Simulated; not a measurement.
WC-type RaSe

Method: r²SCAN, scalar-relativistic; no spin polarisation; PAW, 600 eV, 6×6×6 k-mesh, Gaussian smearing of 0.05 eV; PAW files: the program's generated set soft_2.

Space group P-6m2 (No. 187). a = 4.644 Å, b = 4.644 Å, c = 4.245 Å, α = 90.00°, β = 90.00°, γ = 120.00°
```tsv
atom	site	symmetry	x	y	z
Ra	1a	-6m2	0.0000	0.0000	0.0000
Se	1f	-6m2	0.6667	0.3333	0.5000
```

This is a trial structure: the heavier alkaline earths' oxides and chalcogenides take the rock-salt structure.

The run used a cell of 2 atoms; the mesh refers to it.

| Quantity | Value |
| --- | --- |
| Volume | 39.65 Å³/atom |
| Band gap | 2.15 eV |
| Smallest direct gap | 2.15 eV |
| Formation energy from the elements (0 K, uncorrected) | -2.12 eV/atom |
| Pressure derivative B0′ | 4.3 |
| Elastically stable | yes |

Question: Fill in the bulk modulus (Birch–Murnaghan) (r²SCAN).

Answer: 33 GPa.

Question: What does r²SCAN give for the Bader charges?

Answer: Ra 1.46; Se -1.46 e.

Bader charges against formal ones: Ra +1.46 (+2), Se −1.46 (−2). The cations give up 73 % of the formal charge; Bader charges stay under formal ones because the anions' density reaches into the cations' basins.

Formal charges Ra²⁺, Se²⁻ balance and leave closed shells on every ion, so a band insulator is expected, and the gap is 2.15 eV.

Semilocal functionals underestimate band gaps, commonly by a third or more. Scalar-relativistic only: spin–orbit splittings of the heavy atoms' levels are missing.

Wall times with 2 atoms in the input, where recorded: r2SCAN fixed-volume relaxation (5 runs), 37 to 53 s each; r2SCAN single point, 64 s; r2SCAN elastic-constant run, 6.4 min. They ran on 2 threads (processor not recorded). The times give a sense of scale, and aren't a controlled comparison. The program was a development build.
